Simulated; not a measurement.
**From formation energies to a reaction energy: Hf3SiC**

Method: DFT PBE, scalar-relativistic, plane waves, PAW. All cells share a 420 eV cutoff and Γ-centred k meshes spaced at most about 0.3 Å⁻¹ (about 0.25 or finer for metals, 2π included). No spin polarisation.

Energies over the elements count from the elements' standard structures at the same level, with no fitted energy shifts.

All energies are static (0 K, no zero-point motion). These runs have no spin–orbit coupling, which can matter for Hf. The reference form of C is held partly by dispersion forces, which this level lacks.

A trial structure of Hf3SiC (reached from: antiperovskite family, AX3 layers stacked AB; relaxed: space group P6_3/mmc (No. 194), a = 6.126 Å, c = 5.235 Å) has a formation energy of -0.442 eV/atom. At its composition the lowest mixture among the elements and 9 reference phases computed alike (others may be missing) consists of these:

```tsv
phase	source	ΔE_f (eV/atom)
HfC (Fm-3m)	COD	-0.918
Hf2Si (I4/mcm)	Materials Project	-0.740
```

Task: Write the balanced decomposition and find its energy per atom, per formula unit and per mole of formula units.

Result: Balancing Hf, Si and C gives Hf3SiC → HfC + Hf2Si. The left side holds 5 atoms, and the products take 2/5 (HfC) and 3/5 (Hf2Si) of them. The mixture therefore lies at 2/5 × (-0.918) + 3/5 × (-0.740) = -0.811 eV/atom. The reaction energy is -0.811 − (-0.442) = -0.369 eV/atom. Times 5 atoms that is -1.845 eV per Hf3SiC, and times 96.485 it is -178 kJ per mole of Hf3SiC. Decomposition is downhill, so the trial structure is unstable against this mixture.
